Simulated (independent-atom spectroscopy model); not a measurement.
Simulated ion backscattering from a thin film (Rutherford cross sections with L'Ecuyer screening, mean atomic weights, no energy loss or resonances); ideal resolution, and atoms about as light as the ion give no peak. Conditions: 2 MeV ⁴He ions, scattering angle 160°.

Q: Which composition gives this spectrum?

```tsv
energy (keV)	relative intensity
742	6.3
1675	26.5
1786	57.5
1806	72.7
1838	100.0
```

In this model the signal per atom, relative to the largest, is 0.0105 for the peak at 742, 0.265 for the peak at 1675, 0.575 for the peak at 1786, 0.727 for the peak at 1806, 1.00 for the peak at 1838.

A. Ba₂Sr₂EuWO₇
B. BaSrEuWO₆
C. Ba₂Sr₂EuW₂O₆
D. Ba₂Sr₂Eu₂WO₄

A: B. Assignments: 742 O, 1675 Sr, 1786 Ba, 1806 Eu, 1838 W. Intensity over signal per atom gives O 6.3/0.0105 ≈ 600, Sr 26.5/0.265 ≈ 100, Ba 57.5/0.575 ≈ 100, Eu 72.7/0.727 ≈ 100, W 100.0/1.00 ≈ 100, in the ratio 6 : 1 : 1 : 1 : 1.
